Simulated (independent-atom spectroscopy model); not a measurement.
Core-loss edges of CaP₃

Material: CaP₃, density 2.721 g/cm³ (from a DFT-relaxed cell). Calculated core-loss signals from Born partial cross sections, each subshell integrated from its own tabulated edge; fine structure, white lines and giant resonances are missing. The tabulated P 2p energy lies about 5 eV above that of elemental phosphorus, near the values of phosphates. Listed are K, p, d and f edges from 35 to 3200 eV; where a pair is split by more than 0.35 of the window only the lower edge is given, and overlap of windows is ignored.

Conditions: 100 keV beam, collection semi-angle 20 mrad, window 200 eV.

```tsv
edge (eV)	assignment	relative intensity	cross section (b)
135	P L2,3	100.0	118000
346	Ca L2,3	7.3	25700
2146	P K	0.085	99.6
```

**Question.** How do the shares of the listed intensity compare with the atomic fractions?

**Answer.** P: 93.2 % of the intensity, 75.0 % of the atoms; Ca: 6.8 % of the intensity, 25.0 % of the atoms. Partial cross sections fall steeply with edge energy.
